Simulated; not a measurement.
ZrSeS (P3m1), relaxed with LDA (plane waves, PAW): a = 3.6468 Å, b = 3.6468 Å, c = 5.8158 Å, α = 90.00°, β = 90.00°, γ = 120.00°.

| Item | Value |
|---|---|
| gap (eV) | 0.25 |
| ΔH_f (eV/atom) | -1.48 |
| B₀ by P(V) fit (GPa) | 32.1 |
| K_Hill (GPa) | 39.0 |
| G_Hill (GPa) | 27.4 |
| ε∞ | 14.0 |
| ε0 | 44.3 |
| highest Γ mode, no LO–TO term (cm⁻¹) | 311 |
| electron conductivity mass (mₑ) | 0.46 |
| Θ_D (K) | 273 |

Question: The same phase is relaxed and computed with r²SCAN+D4 in the same code. What are the cell and these values now?

Answer: a = b = 3.738 Å, c = 6.106 Å, α = β = 90.00°, γ = 120.00°.

- gap (eV): 0.96
- ΔH_f (eV/atom): -1.70
- B₀ by P(V) fit (GPa): 22.8
- K_Hill (GPa): 31.8
- G_Hill (GPa): 22.0
- ε∞: 9.23
- ε0: 33.1
- highest Γ mode, no LO–TO term (cm⁻¹): 311
- electron conductivity mass (mₑ): 0.63
- Θ_D (K): 249

Standing as an ambient phase not checked: ZrSeS, P3m1 (Zr on 1a, Se on 1c, S on 1b). Weakly bound layers, chains or molecules computed without a dispersion correction, so cells and soft constants are ill determined: ZrSeS, P3m1 (Zr on 1a, Se on 1c, S on 1b) with LDA. Perhaps ordered models of mixed-site phases: ZrSeS, P3m1 (Zr on 1a, Se on 1c, S on 1b). All cells were relaxed under the symmetry of their starts (and spin orders); stability against distortions was not tested throughout. Rows with no word on spin ran without spin polarisation. Spin–orbit coupling is left out wherever it is not named.

Potentials: the later of the program's two PAW sets.

The program is a plane-wave DFT code.

Formation energies count from the lowest solids of the elements computed at the same level, not from gases.
